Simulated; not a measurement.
GaRu₃C:
```yaml
crystal:
  lattice:
    - [4.02005, 0.00000, 0.00000]
    - [0.00000, 4.02005, 0.00000]
    - [0.00000, 0.00000, 4.02005]
  atoms:
    - { symbol: Ga, position: [0.00000, 0.00000, 0.00000] }
    - { symbol: Ru, position: [0.00000, 0.50000, 0.50000] }
    - { symbol: Ru, position: [0.50000, 0.00000, 0.50000] }
    - { symbol: Ru, position: [0.50000, 0.50000, 0.00000] }
    - { symbol: C, position: [0.50000, 0.50000, 0.50000] }
```

Relaxed with PBE. Special points in fractions of this cell's reciprocal vectors: Γ (0.000, 0.000, 0.000); X (0.000, 0.500, 0.000); M (0.500, 0.500, 0.000); R (0.500, 0.500, 0.500).

Q: List the band energies nearest the Fermi level at these points for DFT-PBE with spin–orbit coupling with PAW potentials.

A: In eV from the Fermi level; about four levels below and three above (degenerate sets whole), none deeper than 8.9 eV; points with the same levels are listed once.

```json
[
 {"k": "Γ", "below": "-0.55 -0.55 -0.55 -0.55", "above": "1.30 1.30 1.34 1.34"},
 {"k": "X", "below": "-0.67 -0.67 -0.06 -0.06", "above": "1.40 1.40 1.67 1.67"},
 {"k": "M", "below": "-0.60 -0.60 -0.05 -0.05", "above": "0.29 0.29 1.96 1.96"},
 {"k": "R", "below": "-0.15 -0.15 -0.15 -0.15", "above": "1.05 1.05 1.18 1.18 1.18 1.18"}
]
```

Space group Pm-3m (anti-perovskite). The start of the workflow was typed in or built on a structure type; neither database checked (COD, Materials Project) lists it. Its standing as an ambient phase is unchecked. The cell was relaxed with PBE under the symmetry of its start; whether a distortion lowers the energy is not shown. The run is not spin-polarised.

Potentials: the earlier of the program's two PAW sets.
